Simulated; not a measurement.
In the unnamed program at the PBE level (PAW), SiCO4 in the tetragonal phase (I-4; Si on 2a, C on 2c, O on 8g) relaxes to a = 4.427 Å, c = 6.601 Å. Si has 4 nearest neighbours from 1.64 Å (tetrahedral); C has 4 nearest neighbours from 1.39 Å (tetrahedral). Against the elements it lies at -1.78 eV/atom, with no fitted shifts.

The Kohn–Sham gap is 6.89 eV (indirect). The valence maximum lies at M and the conduction minimum at Γ. Electrons at the band edge weigh 0.56 mₑ (isotropic).

An equation-of-state fit gives a bulk modulus of 65.3 GPa.

The start of the workflow was typed in or built on a structure type; neither database checked (COD, Materials Project) lists it. Its standing as an ambient phase is unchecked. Symmetry was held in the PBE relaxation; whether a distortion lowers the energy is not shown. The volume moved by 18 % from the start of the relaxation. The references are the lowest solids computed at this level, not always the standard phases (solids in place of the gases).

Potentials: the earlier of the program's two PAW sets.
